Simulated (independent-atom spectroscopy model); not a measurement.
**X-ray reflectivity of MoSe₂ / Si**

Model calculation of the specular X-ray reflectivity by Parratt recursion with Névot-Croce roughness and Henke factors; no beam divergence or background; θ is the grazing angle of incidence, not 2θ. Photon energy 6930.3 eV; layers from the top.

```
layer  density (g/cm³)  thickness (nm)  roughness of its top (nm)
MoSe₂              6.7            3.25                       0.59
   Si             2.33       substrate                       0.25
```

```csv
θ (°),log₁₀ R
0.1,-0.02
0.15,-0.03
0.2,-0.04
0.25,-0.09
0.3,-0.52
0.35,-0.76
0.4,-0.94
0.45,-1.09
0.5,-1.23
0.55,-1.36
0.6,-1.48
0.65,-1.60
0.7,-1.72
0.75,-1.84
0.8,-1.96
0.85,-2.08
0.9,-2.20
0.95,-2.33
1,-2.46
1.05,-2.59
1.1,-2.74
1.15,-2.89
1.2,-3.05
1.25,-3.22
1.3,-3.41
1.35,-3.62
1.4,-3.86
1.45,-4.14
1.5,-4.49
1.55,-4.98
1.6,-5.85
1.65,-6.41
1.7,-5.37
1.75,-4.98
1.8,-4.75
1.85,-4.61
1.9,-4.52
1.95,-4.46
2,-4.43
2.05,-4.41
2.1,-4.41
2.15,-4.42
2.2,-4.44
2.25,-4.47
2.3,-4.52
2.35,-4.57
2.4,-4.62
2.45,-4.69
2.5,-4.76
2.55,-4.83
```

The reflectivity stays below one half from 0.3° on. Away from its ends the grid shows 1 minimum deeper than 0.02 in log₁₀ R, and log₁₀ R is -4.8 at 2.55°.
